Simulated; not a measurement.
V$_{3}$Si (A15, Cr3Si type)

```xyz
8
Lattice="4.6776 0.0000 0.0000 0.0000 4.6776 0.0000 0.0000 0.0000 4.6776" Properties=species:S:1:pos:R:3 pbc="T T T"
V      1.1694     0.0000     2.3388
V      3.5082     0.0000     2.3388
V      0.0000     2.3388     1.1694
V      0.0000     2.3388     3.5082
V      2.3388     1.1694     0.0000
V      2.3388     3.5082     0.0000
Si     0.0000     0.0000     0.0000
Si     2.3388     2.3388     2.3388
```

E(V) scan at fixed shape, V₀ the volume above. Symmetry pins the atoms to their sites.

Calculation: r2SCAN (plane waves to 500 eV, PAW, scalar-relativistic). k mesh 10×10×10 (Γ-centred), Fermi-Dirac smearing 0.05 eV. Energies are smeared free energies. Left out: 2 of 9 points, with atoms too close for the PAW data. Relaxed V3Si ends ferromagnetic. V3Si was relaxed with its symmetry unable to fall. The magnetic order is the one the run started from; other orders were not tried. The zero of ΔE is the relaxed starting cell. The last digit holds for this mesh only.

```json
[
 {"V (Å³/atom)": "12.154", "ΔE (meV/atom)": "22.3"},
 {"V (Å³/atom)": "12.473", "ΔE (meV/atom)": "5.3"},
 {"V (Å³/atom)": "12.793", "ΔE (meV/atom)": "0.0"},
 {"V (Å³/atom)": "13.113", "ΔE (meV/atom)": "4.9"},
 {"V (Å³/atom)": "13.433", "ΔE (meV/atom)": "18.9"},
 {"V (Å³/atom)": "13.753", "ΔE (meV/atom)": "40.8"},
 {"V (Å³/atom)": "14.073", "ΔE (meV/atom)": "69.9"}
]
```

Question: What is the fitted pressure derivative B₀′?

Answer: 4.0.

Question: What bulk modulus B₀ follows from a third-order Birch-Murnaghan fit?

Answer: 205 GPa. Check by three points about V = 12.793 Å³/atom, step 0.640: d²E/dV² ≈ (22 − 2·0 + 19) meV / 0.640² = 0.100 eV/Å⁶, and V·d²E/dV² × 160.2 = 205 GPa.

(Under strain, the slope of the energy per volume gives the stress and its curvature an elastic modulus.)
